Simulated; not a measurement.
An input:

Input:
```yaml
crystal:
  lattice:
    - [-2.4647715873, 3.7864546607, 4.1925145158]
    - [2.4647715873, -3.7864546607, 4.1925145158]
    - [2.4647715873, 3.7864546607, -4.1925145158]
  atoms:
    - { symbol: Ca, position: [0.7910615978, 0.5410615978, 0.25] }
    - { symbol: Ca, position: [0.2089384022, 0.4589384022, 0.75] }
    - { symbol: Cd, position: [0.6169177012, 0.1647980874, 0.4521196138] }
    - { symbol: Cd, position: [0.3830822988, 0.8352019126, 0.5478803862] }
    - { symbol: Cd, position: [0.2126784736, 0.1647980874, 0.0478803862] }
    - { symbol: Cd, position: [0.7873215264, 0.8352019126, 0.9521196138] }
kpoints:
  mp_grid: { grid: [10, 10, 10] }
hamiltonian:
  xc: r2scan
  pseudopotentials: { kind: paw }
scf:
  occupations: { method: gaussian, width: 0.1 }
relax:
  f_tol: 0.01
  max_steps: 60
  cell: { stress_tol: 0.008 }
output: { eigenvalues: true }
```

### Question
How many symmetry operations and irreducible k-points will the run report?

### Answer
8 operations, 171 of 1000 k-points.

### Question
With a cutoff of 500 eV, how many plane waves at Γ?

### Answer
3971.

It took roughly 11 core-minutes on shared server cores.

Space group Imma. The first step of the workflow began from a Materials Project structure, measured or hypothetical; the Crystallography Open Database copy checked does not list it. Whether it is the stable phase at ambient conditions was not checked. Symmetry was held in the r²SCAN relaxation; its stability against distortions is not shown here.

Potentials: the later of the program's two PAW sets.

The program is a plane-wave DFT code.
